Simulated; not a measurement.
Stress against strain in Ge

```xyz
4
Lattice="3.9976 0.0000 0.0000 -1.9988 3.4620 0.0000 0.0000 0.0000 6.5994" Properties=species:S:1:pos:R:3 pbc="T T T"
Ge    1.9988    1.1540    0.4151
Ge    0.0000    2.3080    3.7148
Ge    1.9988    1.1540    2.8846
Ge    0.0000    2.3080    6.1843
```

Atoms are numbered in the order listed.

Conventional cell: a = 3.998 Å, b = 3.998 Å, c = 6.599 Å, α = 90.00°, β = 90.00°, γ = 120.00°. Ge (atom 1) is surrounded by 4 Ge at 2.45 to 2.47 Å.

Structure from Materials Project entry mp-1007760 (possibly hypothetical), not relaxed further.

These are results of an electronic-structure code, DFT, PBEsol, all-electron LAPW, scalar-relativistic, not measurements.

The runs use a Γ-centred 11×11×6 k mesh, Fermi–Dirac smearing of 0.05 eV, basis error target 1 meV/atom, no spin polarisation.

The strain is applied along the Cartesian axes of the cell as listed (the other components stay zero). Fractional coordinates are held (clamped ions).

σ is the change of stress from the unstrained cell, whose pressure is -0.05 GPa (positive in compression); in σ tension is positive, so slopes are stress–strain coefficients at that pressure. In a metal the k mesh adds noise.

Only quantities that a quadratic follows smoothly over the whole series are listed; rougher ones are left out.

```tsv
εxx = εyy	σzz (GPa)	σxx (GPa)
-0.0300	-0.78	-6.86
-0.0200	-0.48	-4.28
-0.0100	-0.20	-2.01
0.0000	0.00	0.00
0.0200	0.30	3.42
0.0300	0.40	4.84
```

Q: Fit the series and read off the stiffness at zero strain.

A: Least-squares fits y = p0 + p1 x + p2 x² to the rows give σzz (GPa): p1 = 19.6, p2 = -220; σxx (GPa): p1 = 194, p2 = -1100. So C13 + C23 = 20 GPa and C11 + C12 = 194 GPa, for these axes.

Q: One run, at εxx = εyy = 0.0100, is withheld. Predict its row.

A: The fits give 0.18, 1.85; the run gave 0.16, 1.81.

Run times: 7 timed runs behind this (inputs of 4 atoms) took 80 s to 3 min of wall time each (median 1.7 min), on one thread of Arm Neoverse V2 or Intel Xeon Platinum 8375C (Ice Lake). Launch command: `dft run input.yaml --threads 1 --pin off --max-ram 6144MiB --backend cpu --events-out ev --progress --plain --runs-dir out`. The hosts were shared, so the times are rough. The program was a development build.
